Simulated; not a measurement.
Given:

BaGaHO$_{2}$ in space group P4/mmm (No. 123; Ba on 1d, Ga on 1a, O on 2f, H on 1b), a = b = 3.976 Å, c = 3.847 Å, α = β = γ = 90.00°.

This is the PBEsol-relaxed structure.

All from PBEsol in a plane-wave PAW code, unless another level is named. Predict the smallest direct gap on the standard path.

0.47 eV.

Predict the gap with spin–orbit coupling.

0.35 eV.

Next, the electron effective mass with spin–orbit coupling?

0.068, 0.18, 0.18 mₑ (principal values).

What about the conduction-band minimum?

at Z.

Next, the valence-band maximum?

at A.

The start of the workflow was typed in or built on a structure type; neither database checked (COD, Materials Project) lists it. Its standing as an ambient phase is unchecked. The cell was relaxed with PBEsol under the symmetry of its start; phonons show weakly imaginary modes. Spin–orbit coupling is left out wherever it is not named.

Potentials: the earlier of the program's two PAW sets. The files were generated under PBE; for other functionals the program regenerates the frozen cores, and for LDA and PBEsol the local potential too.
